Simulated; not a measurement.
MnNi$_{3}$ (Cu3Au type, Pm-3m), plane-wave PAW r²SCAN, all energies at zero smearing, with the estimated change up to a 700 eV cutoff added, with one set of potentials and settings (totals compare only within such a set). Cell of 4 atoms (1 Mn, 3 Ni): -21440.691 eV.

| element | reference phase | E (eV/atom) |
|---|---|---|
| Mn | Cmcm, 4 atoms in the cell, spin-polarised | -3904.0010 |
| Ni | Fm-3m, 1 atoms in the cell, spin-polarised | -5845.2912 |

Formation energy per atom, worked out: (-21440.691 − 1×(-3904.0010) − 3×(-5845.2912))/4 = -0.204 eV/atom (-20 kJ per mol of atoms), at 0 K, without zero-point energy or fitted corrections.

The workflow started from a Materials Project entry (that database holds measured and hypothetical structures alike); the Crystallography Open Database files this formula in space group No. 221, but the cells were not matched. Whether it is the stable phase at ambient conditions was not checked. The cell was relaxed with r²SCAN under the symmetry of its start; its stability against distortions is not shown here. The final state is ferromagnetic, chosen from 5 collinear starts compared on coarse meshes (ties went to the first, and starts can fall back to one state), not a proven ground state. Other orbital occupations within this spin state were not tried. The references are the lowest solids computed at this level, not always the standard phases. The manganese reference at this level is an antiferromagnetic Cmcm phase, not α-Mn (plain r²SCAN puts it about 0.13 eV/atom below the α-Mn state found).

Potentials: the later of the program's two PAW sets.
